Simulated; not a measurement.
Q: Volume from LDA minus that from PBEsol (% of the latter), each on its own relaxed cell (plane waves, PAW; no spin–orbit coupling, no Hubbard U), over 15 phases of the class «elements»: what sign and size do you expect?

A: Mean -2.7 %, median -2.7 %, mean absolute 2.7 %; eight in ten lie between -3.7 and -1.7 %, and 0 % are above zero.

Some cases that may be named, with their rank among the 15 from the lowest: Ti, P6/mmm (Ti on 1a, Ti on 2d) -3.8 % (rank 1); Cu, fcc (Cu type) -3.8 % (rank 2); Bi, A7 (α-As type) -2.7 % (rank 8); Au, fcc (Cu type) -2.6 % (rank 9); Te, Pm-3m (Te on 1b) -1.7 % (rank 14); Os, hcp (Mg type) -1.4 % (rank 15).

The phases are those computed here (of each formula those with measured values and the lowest at some level), not a balanced benchmark, and neither functional is the truth. Pairs that end in unlike spin orders or unlike minima (c/a over 6 % apart, 30 % for weakly bound crystals), magnets with 4f shells, solids of gases and phases set aside for tests are left out.

Typed or built starts, not in the databases checked: Te, Pm-3m (Te on 1b); Te, simple cubic. Not the usual ambient phase: Ti, P6/mmm (Ti on 1a, Ti on 2d); Te, Pm-3m (Te on 1b); Te, simple cubic. These two Te entries are one and the same structure, simple cubic, from two starts, so it counts twice among the 15. All cells were relaxed under the symmetry of their starts (and spin orders); stability against distortions was not tested throughout. Named crystals with no word on spin ran without spin polarisation. Spin–orbit coupling is left out wherever it is not named.

Potentials: the earlier of the program's two PAW sets. The files were generated under PBE; for other functionals the program regenerates the frozen cores, and for LDA and PBEsol the local potential too.

The program is a plane-wave DFT code.
